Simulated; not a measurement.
## Quadrupolar parameters in BPH9N3

The cell is a computed structure from the Materials Project (it need not be an observed phase), atoms as given.

Space group P2_1/c (No. 14); a = 9.7179, b = 9.6759, c = 6.2545 Å, β = 101.35°.

```
site  Wyckoff  site symmetry       x       y       z
   B       4e              1  0.2606  0.0424  0.4430
  H5       4e              1  0.1397  0.7432  0.1854
  H9       4e              1  0.0240  0.8644  0.0759
 H13       4e              1  0.1993  0.0354  0.8138
 H17       4e              1  0.2383  0.1631  0.0001
 H21       4e              1  0.4034  0.8091  0.0329
 H25       4e              1  0.4829  0.9016  0.2551
 H29       4e              1  0.3422  0.1388  0.4449
 H33       4e              1  0.3041  0.9557  0.5809
 H37       4e              1  0.1418  0.0802  0.4480
   P       4e              1  0.2456  0.9512  0.1704
 N45       4e              1  0.1250  0.8289  0.0877
 N49       4e              1  0.1972  0.0664  0.9700
 N53       4e              1  0.3918  0.8606  0.1701
```

One atom of each set is listed.

Method: Kohn–Sham DFT, r2SCAN, plane waves and PAW, scalar-relativistic, 500 eV cutoff, Γ-centred 3×3×5 k-points, Fermi–Dirac smearing 0.02 eV.

V_zz is the principal component of the electric field gradient with the largest magnitude, η = (V_xx − V_yy)/V_zz and C_Q = eQV_zz/h. ν_Q = 3|C_Q|/[2I(2I − 1)].

B-10: I = 3, Q = 84.59 mb; ²H: I = 1, Q = 2.858 mb; ¹⁴N: I = 1, Q = 20.44 mb. Quadrupole moments are those of Pyykkö's year-2017 table.

| site | atoms | first shell | C_Q (MHz) | η | ν_Q (MHz) |
| --- | --- | --- | --- | --- | --- |
| B | 4 | 3 H at 1.22 Å, 1 P at 1.90 Å | 1.60 | 0.24 | 0.160 |
| H5 | 4 | 1 N at 1.02 Å | 0.238 | 0.15 | 0.357 |
| H9 | 4 | 1 N at 1.03 Å; also 1 N at 2.22 Å | 0.217 | 0.15 | 0.326 |
| H13 | 4 | 1 N at 1.03 Å | 0.226 | 0.15 | 0.339 |
| H17 | 4 | 1 N at 1.02 Å | 0.239 | 0.15 | 0.359 |
| H21 | 4 | 1 N at 1.02 Å | 0.246 | 0.16 | 0.369 |
| H25 | 4 | 1 N at 1.02 Å | 0.242 | 0.16 | 0.363 |
| H29 | 4 | 1 B at 1.22 Å | 0.125 | 0.01 | 0.188 |
| H33 | 4 | 1 B at 1.22 Å | 0.127 | 0.03 | 0.190 |
| H37 | 4 | 1 B at 1.22 Å | 0.126 | 0.02 | 0.190 |
| N45 | 4 | 2 H at 1.02–1.03 Å, 1 P at 1.67 Å | -3.74 | 0.08 | 5.61 |
| N49 | 4 | 2 H at 1.02–1.03 Å, 1 P at 1.67 Å | -3.92 | 0.04 | 5.88 |
| N53 | 4 | 2 H at 1.02 Å, 1 P at 1.67 Å | -4.24 | 0.06 | 6.35 |

At H5, H9, H13, H17, H21 and H25 V_zz points along its bond to N (within 2°) in each case. At H29, H33 and H37 V_zz points along its bond to B (within 1°) in each case. At N45, N49 and N53 V_zz stands upright on the plane through its three neighbours (within 3°) in each case.

P has no stable isotope with a ground-state quadrupole moment in the table, so these sites are left out.

The largest force is 0.4 eV/Å, so the atoms aren't at the calculated equilibrium and relaxing them would move these values.

Hardware: 1 thread of Arm Neoverse V2 (aarch64; 8 cores open to the job, memory cap 2.5 GiB, no GPU), a shared host with a load of 0.5 a core. Wall time 3.8 min, CPU time 3.8 min, peak memory 2.2 GiB.
